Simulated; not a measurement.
**Ta: stiffness from a series of strains**

```
CELL_PARAMETERS angstrom
0.00000 2.11000 2.11000
2.11000 0.00000 2.11000
2.11000 2.11000 0.00000
ATOMIC_POSITIONS crystal
Ta 0.00000 0.00000 0.00000
```

The cell comes from COD entry 1534932, which wasn't checked; take it as a given geometry.

Spin–orbit coupling is left out, though it moves levels of the heavy atoms by tenths of an eV or more.

Theory: DFT, PBEsol, all-electron LAPW, scalar-relativistic.

Numerical set-up: a Γ-centred 15×15×15 k mesh, Fermi–Dirac smearing of 0.08 eV, basis error target 0.5 meV/atom, no spin polarisation.

The strain is applied along the Cartesian axes of the cell as listed (the other components stay zero). Fractional coordinates are held (clamped ions).

σ is the change of stress from the unstrained cell, whose pressure is -5.83 GPa (positive in compression); in σ tension is positive, so slopes are stress–strain coefficients at that pressure. In a metal the k mesh adds noise.

Only quantities that a quadratic follows smoothly over the whole series are listed; rougher ones are left out.

```tsv
εzz	σzz (GPa)	σxx (GPa)
-0.0300	-1.94	-7.35
-0.0200	-1.43	-4.76
-0.0100	-0.78	-2.31
0.0000	0.00	0.00
0.0100	0.87	2.19
0.0300	2.83	6.24
```

**Question.** Fit the series and read off the stiffness at zero strain.

**Answer.** Least-squares fits y = p0 + p1 x + p2 x² to the rows give σzz (GPa): p1 = 80, p2 = 500; σxx (GPa): p1 = 226, p2 = -620. So C11 = 80 GPa and C12 = 226 GPa, which gives B = (C11 + 2 C12)/3 = 177 GPa.

**Question.** One run, at εzz = 0.0200, is withheld. Predict its row.

**Answer.** The fits give 1.79, 4.28; the run gave 1.82, 4.26.

Timing: 7 timed runs behind this took 16 to 34 s of wall time each (median 34 s), on one thread of Arm Neoverse V1 or Intel Xeon Platinum 8375C (Ice Lake). Launch command: `dft run input.yaml --threads 1 --pin off --max-ram 3072MiB --backend cpu --events-out ev --progress --plain --runs-dir out`. The hosts were shared, and the program was a development build.
